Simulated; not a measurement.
MnCuAs:
```xyz
6
Lattice="3.8013 0.0000 0.0000 0.0000 3.8013 0.0000 0.0000 0.0000 6.2650" Properties=species:S:1:pos:R:3 pbc="T T T"
Mn     0.0000     0.0000     1.0094
Mn     1.9007     1.9007     5.2557
Cu     0.0000     1.9007     3.1325
Cu     1.9007     0.0000     3.1325
As     0.0000     0.0000     4.7780
As     1.9007     1.9007     1.4871
```
The run started spin-polarised and ended antiferromagnetic, with the two Mn of the cell antiparallel.

Relaxed with r²SCAN.

Task: Map the electron localisation function on the plane through (0.000, 0.000, 0.161) spanned by u = [1, 0, 0] and v = [0, 0, 1] in lattice vectors, from plane-wave PAW r²SCAN.

Result: x is the fraction of u, y of v (the angle between them is 90°; rows are the nearest grid lines); atoms in the plane: Mn at (0.00, 0.00), Cu at (0.50, 0.34), As at (0.00, 0.60).
```
|@@%+:          :+%@@|
|@@#+:          :+#@@|
|+=-.            .-=+|
|::.              .::|
|.......      .......|
|###**=-.    .-=**###|
|#####*=:    :=*#####|
|**###*+-.  .-+*###**|
|..-+***=:..:=***+-..|
|-.:=***=:..:=***=:.-|
|. :=***=:..:=***=: .|
|--+***=:.  .:=***+--|
|++***=:.    .:=***++|
|+++=:. .:--:. .:=+++|
|---:. .:=##=:. .:---|
|:::.  .-#@@#-.  .:::|
|.......:=##=:.......|
|........:--:........|
|....................|
|    .....  .....    |
|::.  ..........  .::|
|++-.  ........  .-++|
|@@#+:          :+#@@|
|@@%+:          :+%@@|
```
Scale: ten equal steps from 0.070 (start of ' ') to 0.905 (end of '@'), in the order ' .:-=+*#%@'; x runs from 0.000 to 1.00, y from 0.000 (bottom) to 1.00 (top).

The density is the valence pseudo-density with augmentation charge, so density and ELF within about 1 Å of a nucleus are not all-electron values.

Space group P4/nmm. The workflow started from a Materials Project entry (that database holds measured and hypothetical structures alike); the Crystallography Open Database copy checked does not list it. Whether it is the stable phase at ambient conditions was not checked. The r²SCAN relaxation kept the symmetry of its start, as lowered by the spin order; its stability against distortions is not shown here. The final state is antiferromagnetic, chosen from 3 collinear starts compared on coarse meshes (ties went to the first, and starts can fall back to one state), not a proven ground state. Other orbital occupations within this spin state were not tried. For itinerant 3d metals, meta-GGAs of the SCAN family and hybrids are commonly reported to give too large moments.

Potentials: the later of the program's two PAW sets.
